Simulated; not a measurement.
Ti₂N (anti-anatase, I4_1/amd), PBE (plane waves, PAW), all energies at zero smearing, with the estimated change up to a 700 eV cutoff added, with one set of potentials and settings (totals compare only within such a set). Cell of 6 atoms (4 Ti, 2 N): -10774.537 eV.

```
element              reference phase  E (eV/atom)
-------  ---------------------------  -----------
Ti       P6/mmm, 3 atoms in the cell   -2499.6739
N          Pa-3, 8 atoms in the cell    -384.0325
```

Formation energy per atom, worked out: (-10774.537 − 4×(-2499.6739) − 2×(-384.0325))/6 = -1.296 eV/atom (-125 kJ per mol of atoms), at 0 K, without zero-point energy or fitted corrections.

The workflow started from a Materials Project entry (that database holds measured and hypothetical structures alike); the Crystallography Open Database files this formula in space group No. 141, but the cells were not matched. Whether it is the stable phase at ambient conditions was not checked. The PBE relaxation kept the symmetry of its start; of distortions, only those at the zone centre were tested. No spin polarisation was allowed. The references are the lowest solids computed at this level, not always the standard phases (solids in place of the gases).

Potentials: the later of the program's two PAW sets.
